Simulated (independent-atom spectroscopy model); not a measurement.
Calculated for a thin film: kinematic factor at the mean atomic weight, Rutherford cross section in the laboratory frame with L'Ecuyer screening, area = atoms × cross section. Energy loss, isotope splitting and nuclear resonances are left out, resolution is ideal, and atoms about as light as the ion give no peak. Conditions: 3 MeV ⁷Li ions, scattering angle 150°.

Q: Which composition gives this spectrum?

```
energy (keV)  relative intensity
        2058                27.4
        2376                66.2
        2491               100.0
```

In this model the signal per atom, relative to the largest, is 0.274 for the peak at 2058, 0.662 for the peak at 2376, 1.00 for the peak at 2491.

A. Pr₂CdGa
B. PrCdGa
C. Pr₂Cd₂Ga
D. Pr₂Cd₃Ga₃

A: B. Assignments: 2058 Ga, 2376 Cd, 2491 Pr. Intensity over signal per atom gives Ga 27.4/0.274 ≈ 100, Cd 66.2/0.662 ≈ 100, Pr 100.0/1.00 ≈ 100, in the ratio 1 : 1 : 1.
